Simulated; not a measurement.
Here is the system:

Nb2O5:
Space group C2/c (No. 15); a = 12.7164 Å, b = 4.8354 Å, c = 5.4869 Å, α = γ = 90.00°, β = 104.98°

```tsv
atom	site	symmetry	x	y	z
Nb	8f	1	0.3601	0.2599	0.2462
O	8f	1	0.2062	0.0723	0.1277
O	4e	2	0.0000	0.0988	0.7500
O	8f	1	0.3905	0.0531	0.5293
```
(The calculation used a cell of 14 atoms; values per cell refer to that cell.)

This is the LDA-relaxed structure.

Problem. All from LDA in a plane-wave PAW code, unless another level is named. Estimate the smallest direct gap on the standard path.

Solution. 2.80 eV.

Problem. Give the weight of the valence-edge state by species (Voronoi cells).

Solution. O 97 %, Nb 3 %.

Problem. And the weight of the conduction-edge state by species (Voronoi cells)?

Solution. Nb 72 %, O 28 %.

The first step of the workflow began from a Materials Project structure, measured or hypothetical; the Crystallography Open Database files this formula in space group No. 15, but the cells were not matched. Its standing as an ambient phase is unchecked. Symmetry was held in the LDA relaxation; whether a distortion lowers the energy is not shown. The run is not spin-polarised. Spin–orbit coupling is left out wherever it is not named.

Potentials: the later of the program's two PAW sets.
